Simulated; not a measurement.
Ti$_{2}$Cu (MoSi2 or CaC2 type), relaxed and computed with several functionals (plane waves, PAW).

| functional | a (Å) | c (Å) | V (Å³/atom) | ΔH_f (eV/atom) |
|---|---|---|---|---|
| LDA | 2.865 | 10.469 | 14.32 | -0.11 |
| PBE | … | … | … | … |
| PBEsol | 2.899 | 10.591 | 14.84 | -0.12 |
| r²SCAN | 2.922 | 10.682 | 15.20 | -0.12 |

Question: Complete the blanks.

Answer: 
- PBE, a (Å): 2.939
- PBE, c (Å): 10.751
- PBE, V (Å³/atom): 15.47
- PBE, ΔH_f (eV/atom): -0.12

Standing as an ambient phase not checked: Ti2Cu, MoSi2 or CaC2 type. All cells were relaxed under the symmetry of their starts (and spin orders); stability against distortions was not tested throughout. Rows with no word on spin ran without spin polarisation.

Potentials: the later of the program's two PAW sets.

The program is a plane-wave DFT code.

Formation energies count from the lowest solids of the elements computed at the same level, not from gases.
